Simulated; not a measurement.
Al₂Pt (fluorite or antifluorite type, Fm-3m) is relaxed with DFT-PBEsol with PAW potentials. What lattice parameters of the conventional cell result?

a = 5.897 Å.

The cell was relaxed with PBEsol under the symmetry of its start; of distortions, only those at the zone centre were tested. The run is not spin-polarised. Scalar-relativistic: spin–orbit coupling is off unless named, which matters more the heavier the elements.

Potentials: the later of the program's two PAW sets.
